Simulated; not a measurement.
A scan (energy against volume; even scaling of the relaxed cell, symmetry kept) gave these values. All values below come from PBE (plane waves to 420 eV, PAW, scalar-relativistic).

| Quantity | Value |
|---|---|
| Bulk modulus at fixed cell shape B₀ (third-order Birch-Murnaghan fit) | 239 GPa |
| Pressure derivative B₀′ (fit) | 3.9 |
| Equilibrium volume of the fit | 10.28 Å³/atom |

Question: Of these crystals, all scanned alike, which one is it?
A. Ti₃Al (D019 type, space group P6_3/mmc)
B. ZrB₂ (AlB2 type, space group P6/mmm)
C. FeS₂ (marcasite type, space group Pnnm)
D. InAgTe₂ (chalcopyrite)

Answer: B, ZrB₂ (AlB2 type, space group P6/mmm). The others have, for the bulk modulus at fixed cell shape: FeS2 150 GPa, InAgTe2 36.6 GPa, Ti3Al 114 GPa

All were relaxed with their symmetry unable to fall. FeS2 is run without spin polarisation. Relaxed FeS2 has the space group of a phase filed in the COD or a table of measured cells, and wasn't matched to it further. Spin-orbit coupling is left out. Ti3Al is run without spin polarisation. ZrB2 is run without spin polarisation. With the shape held, the modulus is that of even scaling; a crystal free to change shape is softer.

(A scan under strain: stresses follow from slopes of the energy per volume, elastic moduli from its curvatures.)
